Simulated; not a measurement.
The relaxed structure here is a generated cell of AlP: the first start was made by placing the elements on the sites of a structure type, and the end was not matched to a known phase here, so it may be hypothetical. Known forms of AlP include space group No. 216.

One stationary structure of AlP. Space group Pm-3m (No. 221), CsCl type. Method: PBEsol (plane waves to 420 eV, PAW, scalar-relativistic).

Space group Pm-3m (No. 221); a = 3.091 Å, b = 3.091 Å, c = 3.091 Å, α = 90.00°, β = 90.00°, γ = 90.00°

```tsv
atom	site	symmetry	x	y	z
Al	1a	m-3m	0.0000	0.0000	0.0000
P	1b	m-3m	0.5000	0.5000	0.5000
```

Volume per atom: 14.76 Å³
Band gap: zero (metallic)
Density of states at the Fermi level: about 0.48 states/eV/atom (0.05 eV Fermi–Dirac broadening, 15×15×15 k-mesh)
Shortest distances: Al–P 2.68 Å; P–P 3.09 Å; Al–Al 3.09 Å
k-mesh: 15×15×15

No spin polarisation in the result.

The run could not lose the symmetry of its start, so the end can be a saddle point.

All atoms sit on sites fixed by symmetry, so only the cell could relax.
